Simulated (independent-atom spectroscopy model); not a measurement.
Simulated survey. Each area is atoms × Dirac-Hartree-Slater cross section × dipole angular factor (unpolarised light) × TPP-2M mean free path, with flat transmission and tabulated elemental binding energies, so there are no chemical shifts. The TPP-2M gap parameter is set to 0, which shortens the paths if the solid is an insulator. At this photon energy non-dipole terms are ignored and TPP-2M is extrapolated. Listed are full shells bound by more than 14 eV, with kinetic energy above 150 eV and area above 1 % of the strongest (a doublet is listed only if both partners pass the cuts on binding and kinetic energy, and then whole if its stronger partner passes 1 %); Auger lines and the 2s levels of N, O and F are left out, and shallow levels are bands in real solids. Conditions: photon energy 5414.7 eV, 60° between source and analyser; density 7.748 g/cm³.

**Question.** Every element of the compound shows at least one peak. Which elements are present, and in what ratio?

```
binding energy (eV)  relative intensity
               58.3                 4.9
               63.7                 2.8
               97.0                 3.9
              368.3                 9.2
              374.0                 6.5
              398.7                 2.1
              403.6                 1.1
              498.0                 5.4
              573.0                28.0
              603.8                15.4
              719.0                18.0
             3351.0               100.0
             3524.0                51.9
             3806.0                36.5
             4492.0                21.8
```

In this model the signal per atom, relative to the largest, is 1.00 for the peak at 3351.0, 0.435 for the peak at 4492.0.

**Answer.** ScAg₂. Assignments: 58.3 Ag 4p3/2, 63.7 Ag 4p1/2, 97.0 Ag 4s, 368.3 Ag 3d5/2, 374.0 Ag 3d3/2, 398.7 Sc 2p3/2, 403.6 Sc 2p1/2, 498.0 Sc 2s, 573.0 Ag 3p3/2, 603.8 Ag 3p1/2, 719.0 Ag 3s, 3351.0 Ag 2p3/2, 3524.0 Ag 2p1/2, 3806.0 Ag 2s, 4492.0 Sc 1s. Intensity over signal per atom gives Ag 100.0/1.00 ≈ 100, Sc 21.8/0.435 ≈ 50, in the ratio 2 : 1.
